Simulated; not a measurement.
The cell whose phonons are given is a generated cell of ZnCu: the first start was made by placing the elements on the sites of a structure type, and the end was not matched to a known phase here, so it may be hypothetical. Known forms of ZnCu include space group No. 221.

Phonons of a relaxed structure of ZnCu by density-functional perturbation theory (low response-accuracy setting, no LO–TO term) at Γ and zone-boundary points with q components 0 or ½ of the primitive reciprocal vectors. All values below come from PBEsol (plane waves to 420 eV, PAW, scalar-relativistic). Γ-centred k-mesh 22×22×22, Fermi–Dirac smearing 0.05 eV. The values are rounded to 5 cm⁻¹; in metals and narrow-gap cells they move by 10 % and more with mesh and smearing.

```
CELL_PARAMETERS angstrom
     -1.26203     2.14769     2.49630
      1.26203    -2.14769     2.49630
      1.26203     2.14769    -2.49630
ATOMIC_POSITIONS crystal
  Cu 0.00000 0.00000 0.00000
  Zn 0.50000 0.50000 0.00000
```

Space group Immm (No. 71).

Problem. Are there soft modes? Where, and how strong?

Solution. It is dynamically unstable: imaginary modes at T (½, ½, 0) (100i cm⁻¹).

Problem. Give the phonon wavenumbers.

Solution. 
| q | wavenumbers (cm⁻¹; i marks imaginary) |
|---|---|
| Γ | 0 (×3), 130, 185, 240 |
| S (½, 0, 0) | 90, 95, 120, 140, 170, 185 |
| R (0, ½, 0) | 120 (×2), 160, 165, 205, 230 |
| T (½, ½, 0) | 100i, 115, 140, 185, 230, 250 |

No spin polarisation in the result.
